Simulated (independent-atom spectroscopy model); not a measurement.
Calculated for a thin film: kinematic factor at the mean atomic weight, Rutherford cross section in the laboratory frame with L'Ecuyer screening, area = atoms × cross section. Energy loss, isotope splitting and nuclear resonances are left out, resolution is ideal, and atoms about as light as the ion give no peak. Conditions: 1.5 MeV ⁴He ions, scattering angle 150°.

Q: Which composition gives this spectrum?

| energy (keV) | relative intensity |
| --- | --- |
| 923 | 9.5 |
| 1349 | 100.0 |
| 1390 | 89.1 |

In this model the signal per atom, relative to the largest, is 0.0357 for the peak at 923, 0.561 for the peak at 1349, 1.00 for the peak at 1390.

A. Pr₂P₃Au
B. Pr₂P₂Au
C. Pr₂P₃Au₂
D. Pr₂P₂Au₃

A: A. Assignments: 923 P, 1349 Pr, 1390 Au. Intensity over signal per atom gives P 9.5/0.0357 ≈ 270, Pr 100.0/0.561 ≈ 180, Au 89.1/1.00 ≈ 89, in the ratio 3 : 2 : 1.
